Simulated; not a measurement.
SiBi₂O₅ in space group Cmcm (No. 63; Pearson symbol oS32) under volume change, PBE (plane waves, PAW), shape and atoms relaxed at each volume.

```json
[
 {"V (Å³/atom)": "12.967", "E − E(relaxed) (meV/atom)": "40.6", "P (GPa)": "11.12", "gap on the k-mesh (eV)": "2.70"},
 {"V (Å³/atom)": "13.394", "E − E(relaxed) (meV/atom)": "16.9", "P (GPa)": "6.76", "gap on the k-mesh (eV)": "2.74"},
 {"V (Å³/atom)": "13.822", "E − E(relaxed) (meV/atom)": "4.0", "P (GPa)": "3.08", "gap on the k-mesh (eV)": "2.76"},
 {"V (Å³/atom)": "14.249", "E − E(relaxed) (meV/atom)": "0.0", "P (GPa)": "0.00", "gap on the k-mesh (eV)": "2.76"},
 {"V (Å³/atom)": "14.677", "E − E(relaxed) (meV/atom)": "3.5", "P (GPa)": "-2.53", "gap on the k-mesh (eV)": "2.74"},
 {"V (Å³/atom)": "15.104", "E − E(relaxed) (meV/atom)": "13.1", "P (GPa)": "-4.58", "gap on the k-mesh (eV)": "2.71"},
 {"V (Å³/atom)": "15.532", "E − E(relaxed) (meV/atom)": "27.5", "P (GPa)": "-6.16", "gap on the k-mesh (eV)": "2.70"}
]
```

Q: What does a third-order Birch–Murnaghan fit give for V₀, B₀ and B′?

A: V₀ = 14.25 Å³/atom, B₀ = 91.4 GPa, B′ = 5.4.

The start of the workflow was typed in or built on a structure type; neither database checked (COD, Materials Project) lists it. Its standing as an ambient phase is unchecked. Symmetry was held in the PBE relaxation; whether a distortion lowers the energy is not shown. Scalar-relativistic: spin–orbit coupling is off unless named, which matters more the heavier the elements.

Potentials: the earlier of the program's two PAW sets.
